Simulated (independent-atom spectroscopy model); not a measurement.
## Electron backscattering and penetration of KFe₂Se₂

Material: KFe₂Se₂, density 4.805 g/cm³ (from a DFT-relaxed cell). Monte Carlo simulation with 6000 electron tracks, free-atom Dirac elastic cross sections and the Joy-Luo stopping power; no straggling, secondaries or channelling.

Input settings:

```yaml
task: "sem"
elements: ["K", "Fe", "Se"]
counts: [1, 2, 2]
density: 4.805   # g/cm^3
beam_energy: [20, 25, 50]   # keV
tilt: 60   # deg
```

Beam tilt 60° from the normal.

```csv
beam (keV),backscatter coefficient,mean exit energy / beam energy,depth holding 99 % of tracks (nm),median deposition depth (nm),radius holding 90 % of exits (nm)
20,0.50,0.78,1700,470,1100
25,0.49,0.78,2500,690,1600
50,0.50,0.79,8000,2200,5100
```

Run: 1.8 s of CPU time on 1 thread of Intel(R) Xeon(R) Processor @ 2.60GHz (shared host), peak memory 0.87 GiB.
